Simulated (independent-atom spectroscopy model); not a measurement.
# X-ray reflectivity of In / GaAs

Calculated: specular X-ray reflectivity by Parratt recursion with Névot-Croce roughness and Henke factors; no beam divergence or background; θ is the grazing angle of incidence, not 2θ. Photon energy 17479.3 eV; layers from the top.

```tsv
layer	density (g/cm³)	thickness (nm)	roughness of its top (nm)
In	6.43	5.48	0.67
GaAs	5.32	substrate	0.88
```

| θ (°) | log₁₀ R |
| --- | --- |
| 0.1 | -0.02 |
| 0.15 | -0.34 |
| 0.2 | -1.23 |
| 0.25 | -1.81 |
| 0.3 | -2.34 |
| 0.35 | -2.80 |
| 0.4 | -3.15 |
| 0.45 | -3.39 |
| 0.5 | -3.60 |
| 0.55 | -3.84 |
| 0.6 | -4.11 |
| 0.65 | -4.42 |
| 0.7 | -4.73 |
| 0.75 | -5.00 |
| 0.8 | -5.23 |
| 0.85 | -5.46 |
| 0.9 | -5.70 |
| 0.95 | -5.97 |
| 1 | -6.26 |
| 1.05 | -6.56 |
| 1.1 | -6.85 |
| 1.15 | -7.13 |
| 1.2 | -7.41 |
| 1.25 | -7.70 |
| 1.3 | -8.01 |
| 1.35 | -8.32 |
| 1.4 | -8.65 |
| 1.45 | -8.98 |

The reflectivity stays below one half from 0.15° on. Away from its ends the grid shows no minima deeper than 0.02 in log₁₀ R, and log₁₀ R is -9.0 at 1.45°.
